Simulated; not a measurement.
**Property card for two-dimensional VAs₄Si₂**

VAs₄Si₂:
```
CELL_PARAMETERS angstrom
      3.64254     0.00000     0.00000
     -1.82127     3.15453     0.00000
      0.00000     0.00000    46.00000
ATOMIC_POSITIONS crystal
  As 0.33333 0.66667 0.39341
  Si 0.66667 0.33333 0.41748
  As 0.66667 0.33333 0.46878
  V  0.00000 0.00000 0.50000
  As 0.66667 0.33333 0.53122
  Si 0.66667 0.33333 0.58252
  As 0.33333 0.66667 0.60659
```
The run is spin-polarised; directions of the spins, atom by atom: 0 0 0 ↑ 0 0 0.
Free-standing layer in the xy plane with vacuum along z and no interaction between images.

Method: plane-wave PAW PBE. Lattice and atoms are relaxed at this level; other levels are named.

**Structure**

- In-plane lattice: a = 3.643 Å
- Distance between the outermost nuclei: 9.81 Å

**Electronic structure**

- Band gap = 0.20 eV (direct)
- Valence-band maximum = at K
- Conduction-band minimum = at K
- Ionisation potential (Kohn–Sham) = 4.98 eV
- Electron affinity (Kohn–Sham) = 4.78 eV
- Electron effective mass, in the valley at K = 0.46 mₑ
- Hole effective mass, in the valley at K = 0.45 mₑ

**Magnetism**

- Magnetic order: ferromagnetic
- Net moment: 0.14 μB per atom

Space group P-6m2 (MA2Z4 (prismatic core, outer Z over the empty site)-type). The layer was typed in or built on a layer type; whether it exists free-standing was not checked. The PBE relaxation kept the symmetry of its start; whether a distortion lowers the energy is not shown. Spin order of the final state: ferromagnetic, chosen from 2 collinear starts compared on coarse meshes (ties went to the first, and starts can fall back to one state), not a proven ground state. Scalar-relativistic: spin–orbit coupling is off unless named, which matters more the heavier the elements.

Potentials: the earlier of the program's two PAW sets.
